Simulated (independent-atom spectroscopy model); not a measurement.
**SrAl₂H₂: microprobe k-ratios**

Material: SrAl₂H₂, density 2.847 g/cm³ (from a cell in the Crystallography Open Database). k-ratios are calculated against notional pure-element standards by Monte Carlo with 8000 tracks; absorption is included, secondary fluorescence is not, and H to Be give no line.

Beam 15 keV at normal incidence, take-off angle 52.5°.

```
 line  mass share (%)  k-ratio  k / mass fraction  escaping fraction  mean depth (nm)
Sr Lα            61.0    0.476               0.78               0.72              610
Al Kα            37.6    0.361               0.96               0.81              630
```

Run: 0.73 s of CPU time on 1 thread of Intel(R) Xeon(R) Processor @ 2.60GHz (shared host), peak memory 0.87 GiB. The time includes the standards where they had not yet been cached.
